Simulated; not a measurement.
La2B:
```yaml
crystal:
  lattice:
    - [1.91846, 1.10762, 6.54560]
    - [-1.91846, 1.10762, 6.54560]
    - [0.00000, -2.21525, 6.54560]
  atoms:
    - { symbol: La, position: [0.74265, 0.74265, 0.74265] }
    - { symbol: La, position: [0.25735, 0.25735, 0.25735] }
    - { symbol: B, position: [0.00000, 0.00000, 0.00000] }
```

Relaxed with PBEsol.

Q: Decompose the optical modes at the zone centre into irreducible representations, and say which are infrared and Raman allowed.

A: Point group -3m: Γ_opt = A1g + A2u + Eg + Eu. Infrared: A2u, Eu. Raman: A1g, Eg.

Q: Assign frequencies (DFPT, PBEsol in a plane-wave PAW code).

A: Eg 69, A1g 135, Eu 276, A2u 394 cm⁻¹.

Space group R-3m. The start of the workflow was typed in or built on a structure type; neither database checked (COD, Materials Project) lists it. Whether it is the stable phase at ambient conditions was not checked. The PBEsol relaxation kept the symmetry of its start; its stability against distortions is not shown here. Its formation energy is positive at this level, so the cell may be metastable or incomplete. As this level gives no gap, phonon frequencies hold no LO–TO term and depend on the k-mesh and smearing (Fermi–Dirac, 0.1 eV here). Spin–orbit coupling is left out wherever it is not named.

Potentials: the earlier of the program's two PAW sets. The files were generated under PBE; for other functionals the program regenerates the frozen cores, and for LDA and PBEsol the local potential too.
